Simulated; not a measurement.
Input file for the unnamed code:

Unnamed-code input:
```yaml
crystal:
  lattice:
    - [0.0, 1.8966516293, 1.8966516293]
    - [1.8966516293, 0.0, 1.8966516293]
    - [1.8966516293, 1.8966516293, 0.0]
  atoms:
    - { symbol: Rh, position: [0.0, 0.0, 0.0] }
kpoints:
  mp_grid: { grid: [18, 18, 18] }
  band_path:
    path:
      - [[0.0, 0.0, 0.0], [0.5, 0.0, 0.5], [0.625, 0.25, 0.625]]  # Γ-X-U
      - [[0.375, 0.375, 0.75], [0.0, 0.0, 0.0], [0.5, 0.5, 0.5], [0.5, 0.25, 0.75], [0.5, 0.0, 0.5]]  # K-Γ-L-W-X
    npoints: 18
basis: { xc_grid: 2 }
hamiltonian:
  xc: pbe
  dispersion: d3bj
  pseudopotentials: { kind: paw }
scf:
  n_extra_bands: 8
  convergence: { dr2_threshold: 0.0000000001 }
  occupations: { method: gaussian, width: 0.1 }
checkpoint: { write: metal.run }
output:
  forces: true
  stress: true
  eigenvalues: true
  cutoff_correction: 700 eV
  dos:
    e_range: [-15.0, 12.0]
    de: 0.05
    nscf_kmesh: { grid: [28, 28, 28] }
    projected: { site_lists: { cell: [Rh] } }
```

Output (shortened):

```
Pseudopotentials: kind: paw
Pseudopotential: Rh, paw, valence charge 17
Functional definition: PBE
Crystal: 1 atoms, lattice volume = 13.646 Å³
Basis set: ecut = 420 eV, 283 PW (Γ), exchange–correlation on 36×36×36 points (8 copies of the dense FFT grid, shifted against one another)
Bands: 17, of which v1, the nominal top of the filled ones, is band 9 counted from 1 (8 counted from 0)
Symmetry: 48 space group operations
Space group: Fm-3m (ITA 225), of the structure as read, at distance tolerance 2.4e-5 Å
k-points: 195 of 5832
Initial wavefunctions: pseudopotential atomic-orbital guess
Eigensolver: davidson
Functional: x = pbe(κ = 0.804, μ = 0.2195149727645171), c = pbe(β = 0.06672455060314922)
SCF iter   1: F=—  HF=-6403.535005 eV  |F-HF|=—  |Δ(HF+E_count)|=         —  Δρ=2.85e-3  dr2=3.27e-4  ethr=1.77e-3  ⟨swp⟩=5.1  Hψ=17115  notcnv=0  defer=100
all-band conjugate gradients solve this SCF's bands
preconditioner: auto → none
SCF iter   2: F=—  HF=-6403.535044 eV  |F-HF|=—  |Δ(HF+E_count)|=   3.94e-5  Δρ=1.51e-3  dr2=8.50e-5  ethr=1.92e-6  ⟨swp⟩=2.4  Hψ=6335  notcnv=0  defer=233
SCF iter   3: F=—  HF=-6403.535067 eV  |F-HF|=—  |Δ(HF+E_count)|=   2.26e-5  Δρ=7.82e-4  dr2=1.39e-5  ethr=5.00e-7  ⟨swp⟩=2.4  Hψ=3959  notcnv=0  defer=233
SCF iter   4: F=—  HF=-6403.535083 eV  |F-HF|=—  |Δ(HF+E_count)|=   1.66e-5  Δρ=3.46e-4  dr2=3.56e-6  ethr=8.18e-8  ⟨swp⟩=2.6  Hψ=3713  notcnv=0  defer=233
SCF iter   5: F=—  HF=-6403.535085 eV  |F-HF|=—  |Δ(HF+E_count)|=   2.17e-6  Δρ=9.08e-5  dr2=4.94e-7  ethr=2.09e-8  ⟨swp⟩=2.3  Hψ=3558  notcnv=0  defer=233
SCF iter   6: F=—  HF=-6403.535086 eV  |F-HF|=—  |Δ(HF+E_count)|=   3.12e-7  Δρ=9.31e-6  dr2=4.03e-9  ethr=2.91e-9  ⟨swp⟩=2.1  Hψ=3655  notcnv=0  defer=233
SCF iter   7: F=—  HF=-6403.535086 eV  |F-HF|=—  |Δ(HF+E_count)|=   2.15e-9  Δρ=1.79e-6  dr2=1.95e-10  ethr=2.37e-11  ⟨swp⟩=2.2  Hψ=4227  notcnv=0  defer=233
SCF iter   8: F=-6403.535086 eV  HF=-6403.535086 eV  |F-HF|=9.09e-13  |Δ(HF+E_count)|=  7.28e-12  Δρ=3.26e-7  dr2=2.84e-12  ethr=1.00e-12  ⟨swp⟩=7.9  Hψ=13371  notcnv=0
SCF 1 converged in 8 iterations: F = -6403.535086 eV  dr2 = 2.84e-12
NSCF: frozen V_eff on 110 k-points
NSCF: frozen V_eff on 624 k-points
SCF converged after 8 iterations
Free energy (F): -6403.535086 eV
Harris-Foulkes:  -6403.535086 eV  (|F-HF|=9.09e-13)
Internal energy: -6403.528283 eV  (E = F + TS)
E sigma→0 (E₀):  -6403.531684 eV
Entropy (-TS):   -0.006803 eV (-6.803 meV/atom)
Estimated correction to a cutoff of 700 eV: -0.002578 eV
Fermi energy:    22.615784 eV
--- Per-component energies (eV) ---
  E_band       = -82.042482
  E_kinetic    = 573.793875
  E_local      = -1553.983611  (includes V_loc(G=0)·N_el)
  E_nonlocal   = 354.486630
  E_hartree    = 546.808635
  E_xc         = -222.164852
  E_vxc        = -278.936026  (∫ρ·V_xc dr)
  E_paw        = -3586.872986  (= ΣΔE_a)
  E_vpaw       = -271.021483  (= ΣTr[D̂ρ^β])
  E_aug_tail   = 0.000837  (compensation charges beyond the density's cutoff)
  E_ewald      = -2514.944226
  E_disp       = -0.652584  (pairwise vdW)
  E_smearing   = -0.006803  (= −TS)
  E_closure    = 0.000000  (closes the sum)
  Σ components = -6403.535086   (vs F -6403.535086, Δ=0.00e0)
  [band-id]    e_kinetic+e_local+e_nonlocal+2·e_hartree+e_vxc+e_vpaw+e_augmentation_tail = -82.042510   (vs E_band -82.042482, Δ=-2.82e-5)
--- Forces (eV/Å), atoms counted from 1 ---
  atom   1  Rh     0.00000000     0.00000000     0.00000000
  max |Σ_I F_I| component: 0.0 eV/Å
--- Stress (GPa, compression-positive) ---
        0.013927       0.000000       0.000000
        0.000000       0.013927       0.000000
        0.000000       0.000000       0.013927
  P = ⅓ Tr σ = 0.0139 GPa (0.139 kbar)
  The stress holds the Pulay correction. Without it, at fixed plane waves, as pw.x and ABINIT print it: P = -0.1030 GPa
  The stress includes an estimate of the error left by incomplete SCF convergence (largest component 0.0002 GPa).
--- Band table (eV; the first three rows and the last of 195) ---
  k-point 0: bands = ["-56.2985", "-23.7565", "-23.7565", "-23.7565", "14.5907", "19.4901", "19.4901", "19.4901", "21.6008", "21.6008", "38.4042", "43.7775", "43.7775", "43.7775", "49.7137", "54.8280", "54.8280"]
  k-point 1: bands = ["-56.2950", "-23.7799", "-23.7596", "-23.7596", "14.7163", "19.4341", "19.5397", "19.5397", "21.5729", "21.5729", "38.5853", "43.1226", "43.9613", "43.9613", "50.4411", "54.0590", "54.4277"]
  k-point 2: bands = ["-56.2849", "-23.8472", "-23.7687", "-23.7687", "15.0765", "19.2941", "19.6693", "19.6693", "21.5129", "21.5129", "39.0715", "41.7318", "44.4911", "44.4911", "51.0656", "53.2755", "53.2755"]
  k-point 194: bands = ["-56.1430", "-24.2891", "-24.2140", "-24.0405", "17.4708", "18.3194", "19.2507", "21.4567", "23.6122", "31.5216", "33.0105", "33.9369", "35.3400", "47.5064", "48.7405", "52.0866", "57.5292"]
  band table: 17 of 17 bands, residual norms ≤ 1.0e-3 eV
```

Cost: about 10 core-seconds (a rough figure) on shared cores.

The cell was relaxed with PBE+D3(BJ) under the symmetry of its start. No spin polarisation was allowed. The pairwise dispersion correction was not fitted to metals. Spin–orbit coupling is left out wherever it is not named.

Potentials: the later of the program's two PAW sets.

The unnamed code is a plane-wave DFT program.
